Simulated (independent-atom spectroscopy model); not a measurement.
Calculated for a thin film: kinematic factor at the mean atomic weight, Rutherford cross section in the laboratory frame with L'Ecuyer screening, area = atoms × cross section. Energy loss, isotope splitting and nuclear resonances are left out, resolution is ideal, and atoms about as light as the ion give no peak. Conditions: 3 MeV ⁷Li ions, scattering angle 165°.

Q: Which composition gives this spectrum?

```csv
energy (keV),relative intensity
1871,22.2
2017,54.8
2466,100.0
```

In this model the signal per atom, relative to the largest, is 0.222 for the peak at 1871, 0.274 for the peak at 2017, 1.00 for the peak at 2466.

A. Pr₃Ga₁₀Ni
B. Pr₃Ga₂Ni₆
C. PrGa₂Ni₃
D. PrGa₂Ni

A: D. Assignments: 1871 Ni, 2017 Ga, 2466 Pr. Intensity over signal per atom gives Ni 22.2/0.222 ≈ 100, Ga 54.8/0.274 ≈ 200, Pr 100.0/1.00 ≈ 100, in the ratio 1 : 2 : 1.
